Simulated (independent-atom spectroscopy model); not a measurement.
# Angle-resolved photoemission from 0.32 nm Co on SiO₂

Simulated: angle-resolved photoelectron peak ratio of a uniform film on a substrate, with effective attenuation lengths from TPP-2M inelastic mean free paths (nominal band gaps) corrected for elastic scattering by the single-scattering albedo, Dirac-Hartree-Slater cross sections, magic-angle geometry in the dipole approximation. Angles are from the surface normal. Film Co (8.44 g/cm³) on SiO₂ (2.2 g/cm³), photon energy 1486.7 eV, peaks Co 2p3/2 (film) and O 1s (substrate).

Attenuation lengths: 0.926 nm for the film peak in the film, 1.19 nm for the substrate peak in the film and 2.59 nm in the substrate.

The ratio is R = R∞·[1 − exp(−d/(L_f cos θ))]/exp(−d/(L_s cos θ)), with L_f and L_s the first two lengths and R∞ = 2.938 the ratio of the bulk signals, which holds the third.

| emission angle (°) | film/substrate ratio |
| --- | --- |
| 0 | 1.12 |
| 10 | 1.14 |
| 20 | 1.20 |
| 30 | 1.32 |
| 40 | 1.51 |
| 45 | 1.66 |
| 50 | 1.86 |
| 55 | 2.12 |
